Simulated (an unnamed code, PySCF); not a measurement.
CdI2 (SMILES [I][Cd][I]): properties at several levels of theory

```
quantity                             value                                                                       level  conditions
--------------------------  --------------  --------------------------------------------------------------------------  ----------
dipole moment                       0.00 D                                                        HF/def2-TZVPD, PySCF         [1]
dipole moment                       0.00 D                                                       PBE/def2-TZVPD, PySCF         [1]
dipole moment                       0.00 D                                                    r2SCAN/def2-TZVPD, PySCF         [1]
highest occupied level           -10.13 eV                                                        HF/def2-TZVPD, PySCF         [1]
highest occupied level            -6.63 eV                                                       PBE/def2-TZVPD, PySCF         [1]
highest occupied level            -6.91 eV                                                    r2SCAN/def2-TZVPD, PySCF         [1]
mean static polarisability     100.0 bohr³                                                        HF/def2-TZVPD, PySCF         [1]
mean static polarisability       115 bohr³                                                       PBE/def2-TZVPD, PySCF         [1]
mean static polarisability       110 bohr³                                                    r2SCAN/def2-TZVPD, PySCF         [1]
orbital gap                       10.71 eV                                                        HF/def2-TZVPD, PySCF         [1]
orbital gap                        3.43 eV                                                       PBE/def2-TZVPD, PySCF         [1]
orbital gap                        3.90 eV                                                    r2SCAN/def2-TZVPD, PySCF         [1]
atomisation energy          102.6 kcal/mol  CCSD(T)/CBS(def2-TZVPP,def2-QZVPP) + [CCSDT(Q) - CCSD(T)]/def2-SVP, unnamed        [2]
atomisation energy De         422.7 kJ/mol       RI-MP2/CBS(def2-TZVPPD,def2-QZVPPD)+[CCSD(T)-MP2]/def2-TZVPPD, unnamed        [3]
```

[1] gas phase, geometry r2SCAN-D4/def2-SVP. [2] electronic, to ground-state atoms. No spin-orbit coupling. [3] geometry B3LYP-D3(BJ)/def2-TZVP (unnamed code). Frozen core, no spin-orbit coupling.

Levels differ between rows, so values are not all on one footing.
